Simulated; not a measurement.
The cell below belongs to a search over invented structures; it isn't taken from experiment.

Input and command of a plane-wave DFT calculation:

```yaml
crystal:
  lattice:
    - [0.0, 4.39637287, 4.82559504]
    - [3.447409, 0.0, 4.82559504]
    - [3.447409, 4.39637287, 0.0]
  atoms:
    - { symbol: Na, position: [0.0, 0.5, 0.0] }
    - { symbol: Na, position: [0.5, 0.0, 0.5] }
    - { symbol: Na, position: [0.0, 0.0, 0.5] }
    - { symbol: Na, position: [0.5, 0.5, 0.0] }
    - { symbol: Ba, position: [0.5, 0.5, 0.5] }
    - { symbol: O, position: [0.696472, 0.696472, 0.303528] }
    - { symbol: O, position: [0.303528, 0.303528, 0.696472] }
    - { symbol: O, position: [0.0, 0.0, 0.0] }
basis:
  ecutwfc: 420
kpoints:
  mp_grid: { grid: [3, 3, 3] }
hamiltonian:
  xc: pbe
scf:
  occupations: { method: gaussian, width: 0.15 }
  lower_state_search: "off"
output:
  forces: true
  stress: true
  eigenvalues: true
relax:
  adjacent_minimum: "off"
  f_tol: 0.08
  max_steps: 16
  cell: { stress_tol: 0.8 }
```

```bash
dft run input.yaml --threads 1 --pin off --max-ram 2560MiB --backend cpu --events-out ev --progress --plain --runs-dir out
```

Processor: Arm Neoverse N1, 1 thread, on a host shared with other jobs.

**Question.** Estimate time, memory and problem size.

**Answer.** About 2.3 min, peak memory 0.48 GiB. It solves 40 bands at 8 k points (after reduction by symmetry) with about 4287 plane waves (on the last cell), in 130 SCF iterations over 16 ionic steps.
